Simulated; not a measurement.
An input:

Input:
```yaml
crystal:
  lattice:
    - [0.0, 3.2884347303, 3.2884347303]
    - [3.2884347303, 0.0, 3.2884347303]
    - [3.2884347303, 3.2884347303, 0.0]
  atoms:
    - { symbol: Te, position: [0.25, 0.25, 0.25] }
    - { symbol: Hg, position: [0.0, 0.0, 0.0] }
kpoints:
  mp_grid: { grid: [11, 11, 11] }
hamiltonian:
  xc: r2scan
  pseudopotentials: { kind: paw }
scf:
  occupations: { method: gaussian, width: 0.05 }
relax:
  f_tol: 0.01
  max_steps: 60
  cell: { stress_tol: 0.004 }
output: { eigenvalues: true }
```

Question: How many symmetry operations and irreducible k-points will the run report?

Answer: 24 operations, 56 of 1331 k-points.

Question: With a cutoff of 500 eV, how many plane waves at Γ?

Answer: 1807.

It took very roughly 50 core-seconds on shared server cores.

Space group F-43m (zinc blende). The cell was relaxed with r²SCAN under the symmetry of its start. Scalar-relativistic: spin–orbit coupling is off unless named, which matters more the heavier the elements.

Potentials: the later of the program's two PAW sets.

The program is a plane-wave DFT code.
